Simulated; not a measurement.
# Vacancy hop by nudged elastic band: NaAlSi

The command:

```bash
dft run input.yaml --threads 4 --pin off --max-ram 8192MiB --backend cpu --events-out ev --progress --plain --runs-dir out
```

The input file (plane waves):

```yaml
crystal:
  lattice:
    - [8.347606, 0.0, 0.0]
    - [0.0, 8.347606, 0.0]
    - [0.0, 0.0, 7.448245]
  atoms:
    - { symbol: Al, position: [0.37530767, 0.12763826, 9.17e-06] }
    - { symbol: Al, position: [0.12366178, 0.37275106, 0.00192921] }
    - { symbol: Si, position: [0.12174082, 0.12653653, 0.21882314] }
    - { symbol: Si, position: [0.37570517, 0.37845564, 0.7770277] }
    - { symbol: Na, position: [0.12910925, 0.12220036, 0.62467329] }
    - { symbol: Na, position: [0.37181622, 0.37871907, 0.3764544] }
    - { symbol: Al, position: [0.37138806, 0.62792524, -0.00215533] }
    - { symbol: Al, position: [0.12590805, 0.8748743, 0.00106517] }
    - { symbol: Si, position: [0.12519211, 0.6279061, 0.22478057] }
    - { symbol: Si, position: [0.37352859, 0.87279813, 0.77352853] }
    - { symbol: Na, position: [0.12172213, 0.62271283, 0.62059007] }
    - { symbol: Na, position: [0.37650442, 0.87347335, 0.3780916] }
    - { symbol: Al, position: [0.87587269, 0.12638399, 0.0019961] }
    - { symbol: Si, position: [0.62478736, 0.12303728, 0.22357891] }
    - { symbol: Si, position: [0.87373667, 0.38018619, 0.77622251] }
    - { symbol: Na, position: [0.62408408, 0.12570792, 0.62413808] }
    - { symbol: Na, position: [0.87139805, 0.37383849, 0.38120764] }
    - { symbol: Al, position: [0.87468527, 0.62378475, 0.00210969] }
    - { symbol: Al, position: [0.6240187, 0.87802886, -0.00223478] }
    - { symbol: Si, position: [0.62241916, 0.62525752, 0.2224981] }
    - { symbol: Si, position: [0.87224141, 0.87416239, 0.77507851] }
    - { symbol: Na, position: [0.6225133, 0.61773536, 0.62045764] }
    - { symbol: Na, position: [0.87786964, 0.87575809, 0.37948743] }
kpoints:
  mp_grid: { grid: [2, 2, 2] }
magnetization:
  spin_polarized: false
scf:
  occupations: { method: cold, width: 0.15 }
hamiltonian:
  pseudopotentials: { kind: paw }
  xc: pbe
basis:
  ecutwfc: 420
neb:
  images: 3
  relax_end_points: true
  climbing: true
  f_tol: 0.05
  max_iterations: 40
  order_check: false
  final_atoms:
    - { symbol: Al, position: [0.37530767, 0.12763826, 9.17e-06] }
    - { symbol: Al, position: [0.12366178, 0.37275106, 0.00192921] }
    - { symbol: Si, position: [0.12174082, 0.12653653, 0.21882314] }
    - { symbol: Si, position: [0.37570517, 0.37845564, 0.7770277] }
    - { symbol: Na, position: [0.12910925, 0.12220036, 0.62467329] }
    - { symbol: Na, position: [0.37181622, 0.37871907, 0.3764544] }
    - { symbol: Al, position: [0.62215616, 0.3751353, -0.00881111] }
    - { symbol: Al, position: [0.12590805, 0.8748743, 0.00106517] }
    - { symbol: Si, position: [0.12519211, 0.6279061, 0.22478057] }
    - { symbol: Si, position: [0.37352859, 0.87279813, 0.77352853] }
    - { symbol: Na, position: [0.12172213, 0.62271283, 0.62059007] }
    - { symbol: Na, position: [0.37650442, 0.87347335, 0.3780916] }
    - { symbol: Al, position: [0.87587269, 0.12638399, 0.0019961] }
    - { symbol: Si, position: [0.62478736, 0.12303728, 0.22357891] }
    - { symbol: Si, position: [0.87373667, 0.38018619, 0.77622251] }
    - { symbol: Na, position: [0.62408408, 0.12570792, 0.62413808] }
    - { symbol: Na, position: [0.87139805, 0.37383849, 0.38120764] }
    - { symbol: Al, position: [0.87468527, 0.62378475, 0.00210969] }
    - { symbol: Al, position: [0.6240187, 0.87802886, -0.00223478] }
    - { symbol: Si, position: [0.62241916, 0.62525752, 0.2224981] }
    - { symbol: Si, position: [0.87224141, 0.87416239, 0.77507851] }
    - { symbol: Na, position: [0.6225133, 0.61773536, 0.62045764] }
    - { symbol: Na, position: [0.87786964, 0.87575809, 0.37948743] }
```

Origin of the cell: a database entry, scaled a little.

The cell is 2×2×1 cells of NaAlSi with one Al taken out; atom 7 (Al) hops into the empty site, 2.97 Å away before the end points are relaxed. All atoms were shaken by about 0.02 Å first.

Output (shortened):

```
SCF iter   1: F=—  HF=-20740.006509 eV  Δρ=2.56e-3  dr2=1.30e-1
SCF iter   2: F=—  HF=-20739.993091 eV  S|Δr|=    0.00e0  Δρ=1.30e-3  dr2=2.75e-2
SCF iter   3: F=—  HF=-20739.989648 eV  S|Δr|=    0.00e0  Δρ=4.82e-4  dr2=3.28e-3
[… 3 lines left out …]
SCF iter   7: F=—  HF=-20739.988836 eV  S|Δr|=    0.00e0  Δρ=9.90e-6  dr2=1.41e-6
SCF iter   8: F=—  HF=-20739.988835 eV  S|Δr|=    0.00e0  Δρ=4.66e-6  dr2=2.16e-7
SCF iter   9: F=-20739.988835 eV  HF=-20739.988835 eV  S|Δr|=    0.00e0  Δρ=1.51e-6  dr2=2.64e-8
NEB iter   1: max|band force component| = 3.108e0 eV/Å  barrier→ = 1.9872 eV  barrier← = 1.9872 eV  Δτ_max = 0.1930 Å  (49 SCF iters)
NEB iter   2: max|band force component| = 6.501e-1 eV/Å  barrier→ = 1.0320 eV  barrier← = 1.0320 eV  Δτ_max = 0.0627 Å  (24 SCF iters)
NEB iter   3: max|band force component| = 1.717e-1 eV/Å  barrier→ = 0.9651 eV  barrier← = 0.9651 eV  CI = image 2  Δτ_max = 0.0251 Å  (23 SCF iters)
NEB iter   4: max|band force component| = 3.302e-2 eV/Å  barrier→ = 0.9562 eV  barrier← = 0.9562 eV  CI = image 2  Δτ_max = 0.0000 Å  (20 SCF iters)
--- NEB band (5 images, 4 band iterations, 116 SCF iterations, 57 more in tests of the images' electronic states and relaxations of end points) ---
  forward barrier  = 0.956199 eV
  backward barrier = 0.956153 eV
  lagrangian_above_aufbau_ev (what the smearing adds, to first order; not taken off the barriers): saddle image +0.002171 eV, end points +0.002626 and +0.002531 eV
  climbing image's point = of an order that was not read
  energies are F+E_penalty+E_count in eV, relative to image 0
  image     s (Å)  Δ vs image 0  max|band force component| (eV/Å)
      0    0.0000      0.000000                                 —
      1    0.7689      0.434632                          3.302e-2
  *   2    1.5378      0.956199                          2.286e-2
      3    2.3056      0.436320                          3.298e-2
      4    3.0731      0.000046                                 —
```

The converged band:

```csv
image,path over all atoms (Å),ΔF (eV),Al x,y,z (Å)
0,0.00,0.000,3.17,5.18,0.00
1,0.77,0.435,3.63,4.71,0.00
2,1.54,0.956,4.17,4.18,0.00
3,2.31,0.436,4.70,3.64,0.00
4,3.07,0.000,5.17,3.17,0.00
```

Highest image (2), forces in eV/Å:

```xyz
23
Lattice="8.348 0.000 0.000 0.000 8.348 0.000 0.000 0.000 7.448" Properties=species:S:1:pos:R:3:forces:R:3 pbc="T T T" image=2
Al    3.199    1.076   -0.064   -0.014    0.016   -0.002
Al    1.068    3.207   -0.064    0.016   -0.014   -0.002
Si    1.086    1.094    1.447   -0.013   -0.013    0.007
Si    3.026    3.035    5.708   -0.022   -0.023    0.005
Na    0.989    0.997    4.730   -0.004   -0.004    0.006
Na    3.088    3.096    2.718   -0.002   -0.002   -0.011
Al    4.167    4.175   -0.002    0.000    0.000    0.000
Al    1.086    7.256   -0.001   -0.007    0.007    0.000
Si    1.087    5.215    1.516    0.002   -0.010   -0.004
Si    3.127    7.255    5.930    0.010   -0.002    0.004
Na    1.021    5.220    4.743    0.001   -0.002   -0.002
Na    3.122    7.321    2.702    0.002   -0.001    0.002
Al    7.247    1.094   -0.001    0.007   -0.007    0.000
Si    5.207    1.095    1.516   -0.010    0.002   -0.004
Si    7.247    3.135    5.930   -0.002    0.010    0.004
Na    5.211    1.029    4.744   -0.002    0.001   -0.002
Na    7.312    3.130    2.702   -0.001    0.002    0.002
Al    7.265    5.143    0.062   -0.016    0.014    0.002
Al    5.134    7.274    0.062    0.014   -0.016    0.002
Si    5.307    5.315    1.738    0.023    0.022   -0.005
Si    7.248    7.256    5.999    0.013    0.013   -0.007
Na    5.246    5.254    4.728    0.002    0.002    0.011
Na    7.345    7.353    2.716    0.004    0.004   -0.006
```

Barrier of this path: 0.96 eV forwards, 0.96 eV backwards, after 4 band iterations.

Caveats: no moments, though an odd count or open d shells may carry them; the k mesh is coarse if the cell is a metal; a small cell with a neutral vacancy and no spin, whose shape can make like sites unlike; the cell is held at a rescaled volume, and strain moves barriers; the hop was drawn among near neighbours and need not be the easiest path; few images and a loose tolerance, and neither the top nor the ends were tested for their order.

The run took 2.3 min on 4 threads of Arm Neoverse V1 (shared host), peak memory 2 GiB, from the program's own first density.
